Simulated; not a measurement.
PbI₂ (space group R-3m)

```xyz
3
Lattice="2.2806 1.3167 7.0948 -2.2806 1.3167 7.0948 0.0000 -2.6334 7.0948" Properties=species:S:1:pos:R:3 pbc="T T T"
Pb     0.0000     0.0000     0.0000
I      0.0000     0.0000    16.0700
I      0.0000     0.0000     5.2143
```

The slice is a (-1 1 0 4) plane (indices of the conventional cell) through the point (0.000, 0.000, 0.000) (fractional), spanned by u = [1 0 -1] and v = [1 -1 1] in vectors of this cell: u (4.56 Å) and v (8.84 Å, at 90° to u). It covers one period; positions are fractions (u, v).

These are r2SCAN+rVV10 (plane waves to 500 eV, PAW, scalar-relativistic) values and carry that method's errors. k mesh 9×9×9. Inside the PAW spheres the values are not all-electron values, and peaks at nuclei hang on which shells count as valence. PbI2 was relaxed with its symmetry unable to fall. Spin-orbit coupling is left out, though I and Pb are heavy.

Q: Predict the map of the density of the lowest conduction band (whole band as if filled, smooth part) on the slice.

A: 
```
|6633006655331111113355660033|
|0000446633111100111133664400|
|7777664411001111110011446677|
|8877442200114455441100224477|
|5544221111448899884411112244|
|2222110011557766775511001122|
|1111001122444433444422110011|
|0000001122222222222222110000|
|0000001111221111112211110000|
|0000001111111111111111110000|
|0000000011111111111111000000|
|0000000000111111111100000000|
|0000000000000000000000000000|
|0000000000000000000000000000|
|0000000000000000000000000000|
|0000000000111111111100000000|
|0000000011111111111111000000|
|0000001111111111111111110000|
|0000001111221111112211110000|
|0000001122222222222222110000|
|1111001122444433444422110011|
|2222110011557766775511001122|
|5544221111448899884411112244|
|8877442200114455441100224477|
|7777664411001111110011446677|
|0000446633111100111133664400|
|6633006655331111113355660033|
|0055006666332211223366660055|
```
Scale: ten equal steps from 0.000 (start of '0') to 0.075 (end of '9'), in the order '0123456789'. Values: density of the lowest conduction band (whole band as if filled, smooth part) in e/Å³. The map has 14 points along u (two characters each, u = 0 at the left) and 28 along v (v = 0 in the bottom row).
